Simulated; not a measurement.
**SiO$_{2}$: computed property card**

SiO$_{2}$:
```yaml
crystal:
  lattice:
    - [2.44940, -4.40154, 0.00000]
    - [2.44940, 4.40154, 0.00000]
    - [0.00000, 0.00000, 8.13527]
  atoms:
    - { symbol: Si, position: [0.43304, 0.76064, 0.06280] }
    - { symbol: Si, position: [0.56696, 0.23936, 0.56280] }
    - { symbol: Si, position: [0.76064, 0.43304, 0.93720] }
    - { symbol: Si, position: [0.23936, 0.56696, 0.43720] }
    - { symbol: O, position: [0.12903, 0.56803, 0.94813] }
    - { symbol: O, position: [0.87097, 0.43197, 0.44813] }
    - { symbol: O, position: [0.56803, 0.12903, 0.05187] }
    - { symbol: O, position: [0.43197, 0.87097, 0.55187] }
    - { symbol: O, position: [0.65407, 0.34593, 0.75000] }
    - { symbol: O, position: [0.34593, 0.65407, 0.25000] }
    - { symbol: O, position: [0.30239, 0.30239, 0.50000] }
    - { symbol: O, position: [0.69761, 0.69761, 0.00000] }
```

Space group C222_1 (No. 20); conventional cell a = 4.899 Å, b = 8.803 Å, c = 8.135 Å, α = β = γ = 90.00°.

Method: DFT-LDA with PAW potentials. The cell and atoms are relaxed at this level. Other levels are named where they apply.

### Cell and energy

```
Quantity                                                      Result
-----------------------------------------------------  -------------
Volume per atom                                             14.62 Å³
Density                                                   2.28 g/cm³
Formation energy from the elements (no fitted shifts)  -2.92 eV/atom
```

### Electronic structure

```
Quantity                               Value
-----------------------  -------------------
Band gap                    5.55 eV (direct)
Valence-band maximum                    at Γ
Conduction-band minimum                 at Γ
Electron effective mass  0.55 mₑ (isotropic)
```

### Mechanics

```
Property                               Value
----------------------------------  --------
Bulk modulus (Birch–Murnaghan fit)  15.7 GPa
Pressure derivative B′                   5.4
```

### Dielectric response

```
Item                                                                                Value
--------------------------------------------------------  -------------------------------
Electronic dielectric constant ε∞ (DFPT)                  2.26 (xx), 2.26 (yy), 2.26 (zz)
Static dielectric constant ε0 (ions relaxed, cell fixed)  4.03 (xx), 4.06 (yy), 4.04 (zz)
Born charges (a third of the trace)                          Si +3.35, O -1.72 to -1.66 e
```

### Phonons

```
Item                                                                     Value
--------------------------------------------------  --------------------------
Highest zone-centre frequency (without LO–TO term)                   1255 cm⁻¹
Zone-centre stability                                   no imaginary mode at Γ
Dynamical stability on the path                     unstable, down to 27i cm⁻¹
```

The first step of the workflow began from a Materials Project structure, measured or hypothetical; the Crystallography Open Database files this formula in space group No. 20, but the cells were not matched. It is not the phase usual at ambient conditions (space group No. 92, 152, 154). Symmetry was held in the LDA relaxation. The references are the lowest solids computed at this level, not always the standard phases (solids in place of the gases).

Potentials: the later of the program's two PAW sets.
